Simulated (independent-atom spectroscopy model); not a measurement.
**Ion backscattering of EuAgSb**

Material: EuAgSb, density 7.815 g/cm³ (from a cell in the Crystallography Open Database). Simulated ion backscattering from a thin film (Rutherford cross sections with L'Ecuyer screening, mean atomic weights, no energy loss or resonances); ideal resolution, and atoms about as light as the ion give no peak.

Conditions: 2 MeV ⁴He ions, scattering angle 160°.

| energy (keV) | assignment | relative intensity | kinematic factor | cross section (b/sr) |
| --- | --- | --- | --- | --- |
| 1732 | Ag | 55.8 | 0.8659 | 3.01 |
| 1760 | Sb | 65.7 | 0.8802 | 3.54 |
| 1806 | Eu | 100.0 | 0.9028 | 5.39 |
